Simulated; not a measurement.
Tl₂Pd: input and output

The input, for the program (plane waves, PAW):

```yaml
crystal:
  lattice:
    - [0.0, 0.0, 5.538514]
    - [3.590144, -3.590144, 2.769257]
    - [3.590144, 3.590144, -2.769257]
  atoms:
    - { symbol: Pd, position: [0.25, 0.0, 0.0] }
    - { symbol: Pd, position: [0.75, 0.0, 0.0] }
    - { symbol: Tl, position: [0.66, 0.5, 0.82] }
    - { symbol: Tl, position: [0.16, 0.18, 0.5] }
    - { symbol: Tl, position: [0.34, 0.5, 0.18] }
    - { symbol: Tl, position: [0.84, 0.82, 0.5] }
  symmetry: { tolerance: 0.0003 }
kpoints:
  mp_grid: { grid: [8, 8, 8], shift: [0, 0, 0] }
  band_path:
    path:
      - [0.0, 0.0, 0.0]
      - [0.0, 0.0, 0.5]
      - [0.0, 0.5, 0.5]
      - [0.0, 0.0, 0.0]
      - [0.79749029, 0.39874514, -0.39874514]
      - [0.20250971, 0.60125486, 0.39874514]
      - [0.0, 0.5, 0.5]
      - [0.0, 0.0, 0.5]
      - [0.5, 0.25, 0.25]
      - [0.5, 0.5, 0.0]
      - [0.0, 0.0, 0.0]
    npoints: 6
magnetization:
  spin_polarized: false
scf:
  occupations: { method: cold, width: 0.0925 }
  lower_state_search: "off"
  max_iter: 200
hamiltonian:
  pseudopotentials: { kind: paw }
  xc: pbe
basis:
  ecutwfc: 420
  fft_grid_basis: typed
output:
  forces: true
  stress: true
  eigenvalues: true
  bader: true
  populations: true
  elf: true
  write_potential: true
  volumetric_format: npy
  dos:
    e_range: [-12, 8]
    de: 0.05
    projected: { site_lists: { Pd: [Pd], Tl: [Tl] } }
checkpoint:
  read: saved_state
```

The saved state is an earlier solution for the same cell, perhaps on another mesh. 

Parts of the output:

```
Pseudopotentials: kind: paw
Pseudopotential: Pd, paw, valence charge 18, recommended cutoff 420 eV (normal), Pd.paw
Pseudopotential: Tl, paw, valence charge 13, recommended cutoff 420 eV (normal), Tl.paw
Functional definition: PBE
  exchange = pbe_x(kappa = kappa, mu = beta*pi^2/3)
  correlation = pbe_c(beta = beta)
Crystal: 6 atoms, lattice volume = 142.773 Å³
Basis set: ecut = 420 eV, 2821 PW (Γ), exchange–correlation on 80×80×80 points (8 copies of the dense FFT grid, shifted against one another)
Bands: 53, of which v1, the nominal top of the filled ones, is band 44 counted from 1 (43 counted from 0)
Symmetry: 16 space group operations
Space group: I4/mcm (ITA 140), of the structure as read, at distance tolerance 1.6e-3 Å
k-points: 59 of 512
Initial density: read from a saved state, or passed on in memory by an earlier SCF of this step, an earlier step, the calling program or the single point that the run made first
Functional: x = pbe(κ = 0.804, μ = 0.2195), c = pbe(β = 0.0667)
SCF iter   1: F=—  Δρ=3.15e-3  dr2=1.23e-2
SCF iter   2: F=—  S|Δr|=    0.00e0  Δρ=1.36e-3  dr2=2.82e-3
SCF iter   3: F=—  S|Δr|=    0.00e0  Δρ=2.37e-4  dr2=2.06e-4
SCF iter   4: F=—  S|Δr|=    0.00e0  Δρ=7.11e-5  dr2=1.04e-5
SCF iter   5: F=—  S|Δr|=    0.00e0  Δρ=1.81e-5  dr2=5.89e-7
SCF iter   6: F=-59722.9791 eV  S|Δr|=    0.00e0  Δρ=4.82e-6  dr2=5.31e-8
Free energy (F): -59722.9791 eV
Harris-Foulkes:  -59722.9791 eV  (|F-HF|=3.91e-9)
Internal energy: -59722.9788 eV  (E = F + TS)
E sigma→0 (E₀):  -59722.9790 eV
Entropy (-TS):   -0.0003 eV (-0.057 meV/atom)
Fermi energy:    12.5223 eV
--- Stress (GPa, compression-positive) ---
       -2.2085       0.0000       0.0000
        0.0000      -2.2085       0.0000
        0.0000       0.0000       1.3701
  P = ⅓ Tr σ = -1.0157 GPa (-10.157 kbar)
```

Absolute energies hang on the potentials; compare differences alone.

Origin: a known structure type with other elements, at an estimated volume, so it need not be a known compound.

Timing: the run behind this (6 atoms in its input) took 81 s of wall time on one thread (processor not recorded). The program was a development build.
